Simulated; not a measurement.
Here is the system:

MgAl$_{2}$Ge$_{2}$:
```cif
data_Al2Ge2Mg
_chemical_formula_sum 'Mg1 Al2 Ge2'
_space_group_name_H-M_alt 'P-3m1'
_space_group_IT_number 164
_space_group_name_Hall '-P 3 2"'
_cell_length_a 4.13219
_cell_length_b 4.13219
_cell_length_c 6.81400
_cell_angle_alpha 90.000
_cell_angle_beta 90.000
_cell_angle_gamma 120.000
loop_
_atom_site_label
_atom_site_type_symbol
_atom_site_symmetry_multiplicity
_atom_site_Wyckoff_symbol
_atom_site_fract_x
_atom_site_fract_y
_atom_site_fract_z
_atom_site_occupancy
Mg1 Mg 1 a 0.00000 0.00000 0.00000 1
Al1 Al 2 d 0.66667 0.33333 0.36930 1
Ge1 Ge 2 d 0.33333 0.66667 0.23881 1
```

This is the PBE-relaxed structure.

Problem. All from DFT-PBE with PAW potentials, unless another level is named. Give the electronic character.

Solution. metallic (no gap).

Problem. What about the density of states at the Fermi level?

Solution. 0.19 states/eV per atom (mean over ±0.08 eV).

Problem. What about the formation energy from the elements (no fitted shifts)?

Solution. -0.086 eV/atom.

The first step of the workflow began from a Materials Project structure, measured or hypothetical; the Crystallography Open Database copy checked does not list it. Its standing as an ambient phase is unchecked. The PBE relaxation kept the symmetry of its start; whether a distortion lowers the energy is not shown. The references are the lowest solids computed at this level, not always the standard phases. Spin–orbit coupling is left out wherever it is not named.

Potentials: the later of the program's two PAW sets.
